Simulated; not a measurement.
Given:

V2SiN:
```cif
data_N2Si2V4
_chemical_formula_sum 'V4 Si2 N2'
_space_group_name_H-M_alt 'P63/mmc'
_space_group_IT_number 194
_space_group_name_Hall '-P 6c 2c'
_cell_length_a 2.89364
_cell_length_b 2.89364
_cell_length_c 12.00725
_cell_angle_alpha 90.000
_cell_angle_beta 90.000
_cell_angle_gamma 120.000
loop_
_atom_site_label
_atom_site_type_symbol
_atom_site_symmetry_multiplicity
_atom_site_Wyckoff_symbol
_atom_site_fract_x
_atom_site_fract_y
_atom_site_fract_z
_atom_site_occupancy
V1 V 4 f 0.33333 0.66667 0.08935 1
Si1 Si 2 d 0.66667 0.33333 0.25000 1
N1 N 2 a 0.00000 0.00000 0.00000 1
```

This is the PBEsol-relaxed structure.

All from PBEsol (plane waves, PAW), unless another level is named. Estimate the electronic character.

metallic (no gap).

Give the formation energy from the elements (no fitted shifts).

-0.91 eV/atom.

Predict the density of states at the Fermi level.

0.98 states/eV per atom (mean over ±0.08 eV).

Space group P6_3/mmc. The start of the workflow was typed in or built on a structure type; neither database checked (COD, Materials Project) lists it. Its standing as an ambient phase is unchecked. The cell was relaxed with PBEsol under the symmetry of its start; whether a distortion lowers the energy is not shown. The workflow began spin-polarised and lost its moments. The references are the lowest solids computed at this level, not always the standard phases (solids in place of the gases).

Potentials: the earlier of the program's two PAW sets. The files were generated under PBE; for other functionals the program regenerates the frozen cores, and for LDA and PBEsol the local potential too.
